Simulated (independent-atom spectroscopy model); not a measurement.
Simulated: angle-resolved photoelectron peak ratio of a uniform film on a substrate, with effective attenuation lengths from TPP-2M inelastic mean free paths (nominal band gaps) corrected for elastic scattering by the single-scattering albedo, Dirac-Hartree-Slater cross sections, magic-angle geometry in the dipole approximation. Angles are from the surface normal. Film Ti (4.22 g/cm³) on InP (4.81 g/cm³), photon energy 5414.7 eV, peaks Ti 1s (film) and In 2p3/2 (substrate).

Attenuation lengths: 0.932 nm for the film peak in the film, 2.88 nm for the substrate peak in the film and 2.98 nm in the substrate.

Task: The model is R = R∞·[1 − exp(−d/(L_f cos θ))]/exp(−d/(L_s cos θ)), with L_f and L_s the lengths of the film and substrate peaks in the film, and R∞ = 0.6429 the ratio of the two bulk signals. How thick is the film?

```
emission angle (°)  film/substrate ratio
                 0                  1.68
                10                  1.71
                20                  1.81
                30                  2.00
                40                  2.35
                45                  2.64
                50                  3.06
                55                  3.71
```

Result: d = 2.9 nm. At normal emission 1 − exp(−d/L_f) = 0.956 and exp(−d/L_s) = 0.365, which gives R ≈ 1.68.
